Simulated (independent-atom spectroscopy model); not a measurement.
**Nd₃BWO₉: neutron scattering length density**

Material: Nd₃BWO₉, density 6.832 g/cm³ (from a DFT-relaxed cell). Calculated from tabulated bound coherent scattering lengths (real part) and cross sections, with absorption scaled as 1/v; nuclear scattering only.

Wavelength 4.75 Å.

- Scattering length density: 4.55 × 10⁻⁶ Å⁻²
- Absorption coefficient: 13.2 cm⁻¹
- Incoherent coefficient: 0.165 cm⁻¹
- N × coherent cross section (no crystal structure): 0.357 cm⁻¹
- 1/e length, absorption and incoherent: 0.748 mm
- X-ray scattering length density at Cu Kα (rₑNΣf₁, Henke): 47.6 × 10⁻⁶ Å⁻²
